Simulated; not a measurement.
From formation energies to a reaction energy: In2As

All numbers below come from an electronic-structure code, DFT PBE, scalar-relativistic, plane waves, PAW. All cells share a 420 eV cutoff and Γ-centred k meshes spaced at most about 0.3 Å⁻¹ (about 0.25 or finer for metals, 2π included). No spin polarisation.

The zero of energy is the elements' standard structures at the same level; no fitted shifts are applied.

All energies are static (0 K, no zero-point motion). The reference form of As is held partly by dispersion forces, which this level lacks.

A trial structure of In2As (reached from: RbF2 type (P4_2/mnm); relaxed: space group P4_2/mnm (No. 136), a = 6.659 Å, c = 4.299 Å) has a formation energy of 0.157 eV/atom. At its composition the lowest mixture among the elements and 2 reference phases computed alike (others may be missing) consists of these:

```
       phase   source  ΔE_f (eV/atom)
  In (solid)  element          -0.002
InAs (F-43m)      COD          -0.244
```

The lowest database cell of In (-0.002) lies slightly below the reference, hence the non-zero entry.

Question: Write the balanced decomposition and find its energy per atom, per formula unit and per mole of formula units.

Answer: Balancing In and As gives In2As → In + InAs. The left side holds 3 atoms, and the products take 1/3 (In) and 2/3 (InAs) of them. The mixture therefore lies at 1/3 × (-0.002) + 2/3 × (-0.244) = -0.163 eV/atom. The reaction energy is -0.163 − (0.157) = -0.320 eV/atom. Times 3 atoms that is -0.960 eV per In2As, and times 96.485 it is -93 kJ per mole of In2As. Decomposition is downhill, so the trial structure is unstable against this mixture.
